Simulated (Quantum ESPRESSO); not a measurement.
**Quadrupole interaction in Cs₂NaScCl₆ (changed cell)**

```
CELL_PARAMETERS angstrom
      0.00000     5.38579     5.22582
      5.38579     0.00000     5.22582
      5.38579     5.38579     0.00000
ATOMIC_POSITIONS crystal
  Cs 0.75000 0.75000 0.75000
  Cs 0.25000 0.25000 0.25000
  Na 0.50000 0.50000 0.50000
  Sc 0.00000 0.00000 0.00000
  Cl 0.76642 0.23358 0.23358
  Cl 0.23358 0.76642 0.76642
  Cl 0.23358 0.76642 0.23358
  Cl 0.76642 0.23358 0.76642
  Cl 0.23822 0.23822 0.76178
  Cl 0.76178 0.76178 0.23822
```
The cell was made here from a computed Materials Project entry: strained by -2 % along the cube axis and by +1 % across it, atoms relaxed (PBE without dispersion, pw.x of a modified build of Quantum ESPRESSO, symmetry kept). The parent is Cs2NaScCl6 in Fm-3m; whether this form has been observed was not checked. Stability against distortions was not tested. The run has no spin polarisation.

Computed: field gradients by PBE PAW (JTH datasets; density from pw.x of Quantum ESPRESSO, gradients reconstructed from it by a script), 30 Ha, k-mesh 4×4×4 through Γ.

```tsv
site	site symmetry	Vzz (10²¹ V/m²)	η_Q	∣C_Q∣ (MHz)
Cs (atoms 1, 2)	-4m2	under 0.2	–	under 0.016 (¹³³Cs)
Na (atom 3)	4/mmm	-0.40	0.00	1.01 (²³Na)
Sc (atom 4)	4/mmm	-0.51	0.00	2.69 (⁴⁵Sc)
Cl1 (atoms 5, 6, 7, 8)	m2m	6.08	0.07	12.0 (³⁵Cl)
Cl2 (atoms 9, 10)	4mm	5.90	0.00	11.7 (³⁵Cl)
```

Quadrupole moments taken as inputs (sizes, barn, from the tables of PySCF and pymatgen): ¹³³Cs 0.00343, ²³Na 0.104, ⁴⁵Sc 0.22, ³⁵Cl 0.0817.

Principal values are ordered |Vxx| ≤ |Vyy| ≤ |Vzz|, η = (Vxx − Vyy)/Vzz, and C_Q = eQVzz/h is given by its size. Cores are frozen. Against all-electron runs on small test molecules, this scheme's |Vzz| missed by −11 % on Sc, −3 to −9 % on Cl. Na had no test against all-electron runs. Static lattice: thermal averaging is not included.
